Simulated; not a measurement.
According to PBE in a plane-wave PAW code, Ga$_{3}$Ni$_{2}$ in the La2O3 or Ni2Al3 type structure (P-3m1) relaxes to a = 4.077 Å, c = 4.917 Å. Against the elements it lies at -0.41 eV/atom, with no fitted shifts.

Electronic character: metallic (no gap). Gap from PBE with spin–orbit coupling: none (metallic).

An equation-of-state fit gives a bulk modulus of 122 GPa. The highest mode at Γ lies at 256 cm⁻¹. Bader charges are Ga +0.27 to +0.32, Ni -0.43 e.

The first step of the workflow began from a Materials Project structure, measured or hypothetical; the Crystallography Open Database files this formula in space group No. 164, but the cells were not matched. Its standing as an ambient phase is unchecked. The cell was relaxed with PBE under the symmetry of its start; of distortions, only those at the zone centre were tested. No spin polarisation was allowed. As this level gives no gap, phonon frequencies hold no LO–TO term and depend on the k-mesh and smearing (Fermi–Dirac, 0.1 eV here). Axis ratios of metals converge slowly with the k-mesh, so a and c are less sure than the volume. The references are the lowest solids computed at this level, not always the standard phases. Scalar-relativistic: spin–orbit coupling is off unless named, which matters more the heavier the elements.

Potentials: the later of the program's two PAW sets.
